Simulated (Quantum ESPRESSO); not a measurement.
Field gradients of YCl3 from PBE PAW (JTH datasets; density from pw.x of a modified build of Quantum ESPRESSO, gradients reconstructed from it by a script), 25 Ha, k-mesh 4×4×4 through Γ:

```
YCl3
1.0
    3.45853    -5.98236     0.00000
    3.45853     5.98236     0.00000
   -2.27692     0.00000     6.17628
Y Cl
2 6
Direct
  0.16642   0.83358   0.00000
  0.83358   0.16642   0.00000
  0.94316   0.57836   0.23767
  0.05684   0.42164   0.76233
  0.42164   0.05684   0.76233
  0.57836   0.94316   0.23767
  0.78974   0.78974   0.75846
  0.21026   0.21026   0.24154
```
The geometry is a computed Materials Project entry, not a measured one. It is YCl3 in C2/m; whether this form has been observed was not checked. Stability against distortions was not tested. The layers lie 3.2 Å apart; this gap hangs on dispersion, and neither it nor the stacking was checked against the measured crystal. The run has no spin polarisation.

Vzz is the sum of three terms, each taken along its main axis: the smooth valence density, the ions (nucleus and frozen core) with the augmentation charges of all other spheres, and the all-electron minus smooth density in the atom's own sphere. The split hangs on the datasets.  Cores are frozen. Against all-electron runs on small test molecules, this scheme's |Vzz| missed by −3 to −9 % on Cl. Y had no test against all-electron runs.

```tsv
site	smooth valence density	ions and other spheres	own sphere	Vzz (a.u.)
Y (atoms 1, 2)	0.084	-0.084	…	…
Cl1 (atoms 3, 4, 5, 6)	0.175	-0.201	…	…
Cl2 (atoms 7, 8)	0.167	-0.194	…	…
```

Problem. Some entries are withheld; supply them.

Solution. 
- Y (atoms 1, 2), own sphere: 0.140
- Y (atoms 1, 2), Vzz (a.u.): 0.139
- Cl1 (atoms 3, 4, 5, 6), own sphere: -0.393
- Cl1 (atoms 3, 4, 5, 6), Vzz (a.u.): -0.419
- Cl2 (atoms 7, 8), own sphere: -0.397
- Cl2 (atoms 7, 8), Vzz (a.u.): -0.423
